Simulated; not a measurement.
AlAs:
```yaml
crystal:
  lattice:
    - [0.00000, 2.83821, 2.83821]
    - [2.83821, 0.00000, 2.83821]
    - [2.83821, 2.83821, 0.00000]
  atoms:
    - { symbol: Al, position: [0.00000, 0.00000, 0.00000] }
    - { symbol: As, position: [0.25000, 0.25000, 0.25000] }
```

Relaxed with r²SCAN. Special points in fractions of this cell's reciprocal vectors: Γ (0.000, 0.000, 0.000); X (0.500, 0.000, 0.500); U (0.625, 0.250, 0.625); K (0.375, 0.375, 0.750); L (0.500, 0.500, 0.500); W (0.500, 0.250, 0.750).

### Question
List the band energies nearest the valence-band maximum at these points for r²SCAN (plane waves, PAW).

### Answer
In eV from the valence-band maximum; about four levels below and three above (degenerate sets whole), none deeper than 8.9 eV; points with the same levels are listed once.

```json
[
 {"k": "Γ", "below": "0.00 0.00 0.00", "above": "2.63 4.71 4.71 4.71"},
 {"k": "X", "below": "-5.50 -2.22 -2.22", "above": "1.81 2.69 11.12 11.12"},
 {"k": "U", "below": "-5.23 -3.46 -1.84", "above": "2.64 5.43 8.78"},
 {"k": "L", "below": "-5.65 -0.85 -0.85", "above": "2.62 5.11 5.11"},
 {"k": "W", "below": "-5.14 -3.23 -2.85", "above": "4.72 6.14 6.28"}
]
```

Space group F-43m (zinc blende). The cell was relaxed with r²SCAN under the symmetry of its start. Scalar-relativistic: spin–orbit coupling is off unless named, which matters more the heavier the elements.

Potentials: the earlier of the program's two PAW sets. The files were generated under PBE; for other functionals the program regenerates the frozen cores, and for LDA and PBEsol the local potential too.
